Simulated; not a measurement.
Na2CO3 in space group C2/m (No. 12; Pearson symbol mS24) at seven volumes, DFT-r²SCAN with PAW potentials, shape and atoms relaxed at each. One row is withheld.

```tsv
V (Å³/atom)	P (GPa)	gap on the k-mesh (eV)
10.217	5.94	5.38
10.554	3.55	5.20
10.891	?	?
11.228	0.01	4.84
11.564	-1.26	4.67
11.901	-2.26	4.49
12.238	-3.04	4.33
```

Problem. Fit the shown pressures and predict the withheld one.

Solution. P = (3/2)B₀(x^(7/2) − x^(5/2))[1 + (3/4)(B′ − 4)(x − 1)] with x = (V₀/V)^(2/3). Least squares on the six rows gives V₀ = 11.230 Å³/atom, B₀ = 46.7 GPa, B′ = 6.34. At V = 10.891, x = 1.0206 and P = 1.58 GPa. The run itself gave 1.60 GPa.

Problem. Do the same for the gap.

Solution. A parabola in y = ln(V/V₀) gives E_g = 4.84 + (-5.9)y + (-1)y² eV; at y = -0.0307 that is 5.02 eV. The run gave 5.02 eV.

The workflow started from a Materials Project entry (that database holds measured and hypothetical structures alike); the Crystallography Open Database files this formula in space group No. 12, but the cells were not matched. Whether it is the stable phase at ambient conditions was not checked. The cell was relaxed with r²SCAN under the symmetry of its start; its stability against distortions is not shown here.

Potentials: the later of the program's two PAW sets.
